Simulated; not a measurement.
PbO2 (rutile, space group No. 136) at seven volumes, plane-wave PAW PBE, shape and atoms relaxed at each. One row is withheld.

```
V (Å³/atom)  P (GPa)
-----------  -------
13.485         13.22
13.930          7.89
14.375          3.53
14.819          0.00
15.264         -2.86
15.708         -5.14
16.153             ?
```

### Question
Fit the shown pressures and predict the withheld one.

### Answer
P = (3/2)B₀(x^(7/2) − x^(5/2))[1 + (3/4)(B′ − 4)(x − 1)] with x = (V₀/V)^(2/3). Least squares on the six rows gives V₀ = 14.820 Å³/atom, B₀ = 106 GPa, B′ = 6.03. At V = 16.153, x = 0.9442 and P = -7.03 GPa. The run itself gave -6.87 GPa.

Space group P4_2/mnm (rutile). The cell was relaxed with PBE under the symmetry of its start; of distortions, only those at the zone centre were tested. Spin–orbit coupling is left out wherever it is not named.

Potentials: the later of the program's two PAW sets.
